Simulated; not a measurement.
Problem. InN (rock salt, Fm-3m) is relaxed with DFT-HSE06 with PAW potentials. What lattice parameters of the conventional cell result?

Solution. a = 4.638 Å.

Problem. Is it a metal or does it have a gap at this level?

Solution. A gap of 1.05 eV, indirect.

This is a known high-pressure phase of the composition, computed here at zero pressure and temperature. The HSE06 relaxation kept the symmetry of its start; whether a distortion lowers the energy is not shown. The hybrid was solved on a coarse mesh, the path and, where they were found, the r²SCAN edge points; its band edges are the extreme levels among these. Spin–orbit coupling is left out wherever it is not named.

Potentials: the later of the program's two PAW sets.
